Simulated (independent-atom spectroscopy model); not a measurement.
Simulated microprobe data: single-scattering Monte Carlo (8000 tracks, Dirac elastic cross sections, Joy-Luo stopping), k-ratios against notional pure-element standards, absorption on the way out, no fluorescence or Coster-Kronig feeding. H to Be give no line.

Q: At 20 keV and take-off angle 40° a compound of density 4.81 g/cm³ gives the k-ratios In Lα 0.724, P Kα 0.169. It holds only these elements. What is its simplest formula?

A: The composition follows by iterating the matrix correction: InP, with mass fractions In 78.8 %, P 21.2 %. The matrix corrections, mass fraction over k-ratio, are In 1.09, P 1.26; the escaping fractions of the generated X-rays are In 0.81, P 0.61.

Run: 0.72 s of CPU time on 1 thread of Intel(R) Xeon(R) Processor @ 2.60GHz (shared host), peak memory 0.87 GiB. The time includes the standards where they had not yet been cached.
